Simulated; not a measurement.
An input and the part of its output that reports the observables at the nuclei.

The cell is a Materials Project structure (computed, not necessarily an observed phase), atoms as given.

```yaml
crystal:
  lattice:
    - [5.97705815, 0.0, 0.0]
    - [0.0, 5.97705815, 0.0]
    - [0.0, 0.0, 8.63655261]
  atoms:
    - { symbol: Sr, position: [0.5, 0.0, 0.25] }
    - { symbol: Sr, position: [0.0, 0.5, 0.75] }
    - { symbol: Ca, position: [0.0, 0.0, 0.5] }
    - { symbol: Ca, position: [0.5, 0.5, 0.0] }
    - { symbol: La, position: [0.0, 0.5, 0.25] }
    - { symbol: La, position: [0.5, 0.0, 0.75] }
    - { symbol: Bi, position: [0.0, 0.0, 0.0] }
    - { symbol: Bi, position: [0.5, 0.5, 0.5] }
    - { symbol: O, position: [0.0, 0.0, 0.24364243] }
    - { symbol: O, position: [0.5, 0.5, 0.25635757] }
    - { symbol: O, position: [0.0, 0.0, 0.75635757] }
    - { symbol: O, position: [0.5, 0.5, 0.74364243] }
    - { symbol: O, position: [0.32000683, 0.1570179, 0.98662289] }
    - { symbol: O, position: [0.67999317, 0.8429821, 0.98662289] }
    - { symbol: O, position: [0.8429821, 0.32000683, 0.01337711] }
    - { symbol: O, position: [0.1570179, 0.67999317, 0.01337711] }
    - { symbol: O, position: [0.82000683, 0.3429821, 0.48662289] }
    - { symbol: O, position: [0.17999317, 0.6570179, 0.48662289] }
    - { symbol: O, position: [0.3429821, 0.17999317, 0.51337711] }
    - { symbol: O, position: [0.6570179, 0.82000683, 0.51337711] }
kpoints:
  mp_grid: { grid: [4, 4, 3] }
scf:
  occupations: { method: fermi_dirac, width: 0.02 }
hamiltonian:
  xc: r2scan
  pseudopotentials: { kind: paw }
output:
  forces: true
  stress: true
  populations: true
  efg:
    quadrupole_moments_barn: { Sr: 0.305, Ca: -0.0408, La: 0.206, Bi: -0.516, O: -0.02558 }
    contact_densities: true
  write_density: true
  write_potential: true
  elf: true
  volumetric_format: npy
```

```sh
dft run input.yaml --threads 2 --pin off --max-ram 5120MiB --backend cpu --events-out ev --progress --plain --runs-dir out
```

Of the output, the block on the nuclei alone is shown; the set-up, the SCF iterations, energies, forces and stress are cut. One atom of each set with nearly equal values is shown.

```
--- PAW observables at the nuclei: V_zz in 10²¹ V/m², potentials from the cell's mean, atoms counted from 1 ---
  atom   1  Sr V_zz =    +8.847311   η = 0.9978   by run symmetry: allowed   C_q = +65.2477 MHz
            electrostatic potential = -5510.927187 V   contact ρ = 400754.872009 e/Å³
  atom   3  Ca V_zz =    -1.404454   η = 0.0000   by run symmetry: allowed   C_q = +1.3855 MHz
            electrostatic potential = -2219.368056 V   contact ρ = 41204.277313 e/Å³
  atom   5  La V_zz =   +33.096176   η = 0.6948   by run symmetry: allowed   C_q = +164.8540 MHz
            electrostatic potential = -9873.359255 V   contact ρ = 2245792.058728 e/Å³
  atom   7  Bi V_zz =    -5.496909   η = 0.0000   by run symmetry: allowed   C_q = +68.5840 MHz
            electrostatic potential = -17829.386668 V   contact ρ = 17897876.257812 e/Å³
  atom   9  O  V_zz =    +6.339165   η = 0.4248   by run symmetry: allowed   C_q = -3.9209 MHz
            electrostatic potential = -626.167443 V   contact ρ = 2153.452305 e/Å³
  atom  13  O  V_zz =    +8.606582   η = 0.2945   by run symmetry: allowed   C_q = -5.3234 MHz
            electrostatic potential = -626.495537 V   contact ρ = 2153.266116 e/Å³
```

The run took 2.3 min of wall time (4.4 min of CPU time) and 1.3 GiB at its peak, on 2 threads of Arm Neoverse N1 (aarch64; 36 cores open to the job, memory cap 5.0 GiB, no GPU), a shared host with a load of 1.0 a core.

At this cell the principal stresses reach 5 GPa in size with r2SCAN, which can matter for small gradients. The largest force is 0.5 eV/Å, so the atoms aren't at the calculated equilibrium and relaxing them would move these values. Spin–orbit coupling is left out, which by the program's warning shifts gradients at and beside heavy atoms such as Bi by some per cent, and by up to a factor of two.
